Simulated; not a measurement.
ZrSe (CsCl type, Pm-3m) under volume change, DFT-PBEsol with PAW potentials, scaled uniformly.

```tsv
V (Å³/atom)	E − E(relaxed) (meV/atom)	P (GPa)
16.550	73.7	15.70
17.096	30.9	9.60
17.642	7.3	4.41
18.187	0.0	0.00
18.733	6.6	-3.75
19.279	24.9	-6.94
19.824	53.3	-9.64
```

Q: What does a third-order Birch–Murnaghan fit give for V₀, B₀ and B′?

A: V₀ = 18.19 Å³/atom, B₀ = 135 GPa, B′ = 4.4.

A made-up cell: these elements were put on the sites of a structure type; neither database checked (COD, Materials Project) lists it. Its standing as an ambient phase is unchecked. Symmetry was held in the PBEsol relaxation; its stability against distortions is not shown here. No spin polarisation was allowed.

Potentials: the earlier of the program's two PAW sets. The files were generated under PBE; for other functionals the program regenerates the frozen cores, and for LDA and PBEsol the local potential too.
